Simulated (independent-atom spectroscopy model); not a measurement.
**Angle-resolved photoemission from 14 nm Fe on Al₂O₃**

Model calculation of the angle-resolved photoelectron peak ratio of a uniform film on a substrate, with effective attenuation lengths from TPP-2M inelastic mean free paths (nominal band gaps) corrected for elastic scattering by the single-scattering albedo, Dirac-Hartree-Slater cross sections, magic-angle geometry in the dipole approximation. Angles are from the surface normal. Film Fe (7.67 g/cm³) on Al₂O₃ (3.95 g/cm³), photon energy 5414.7 eV, peaks Fe 2s (film) and Al 1s (substrate).

Attenuation lengths: 4.99 nm for the film peak in the film, 4.29 nm for the substrate peak in the film and 6.94 nm in the substrate.

The ratio is R = R∞·[1 − exp(−d/(L_f cos θ))]/exp(−d/(L_s cos θ)), with L_f and L_s the first two lengths and R∞ = 0.8890 the ratio of the bulk signals, which holds the third.

| emission angle (°) | film/substrate ratio |
| --- | --- |
| 0 | 21.8 |
| 10 | 23.0 |
| 20 | 27.1 |
| 30 | 36.9 |
| 40 | 61.1 |
| 45 | 87.8 |
| 50 | 140 |
| 55 | 260 |
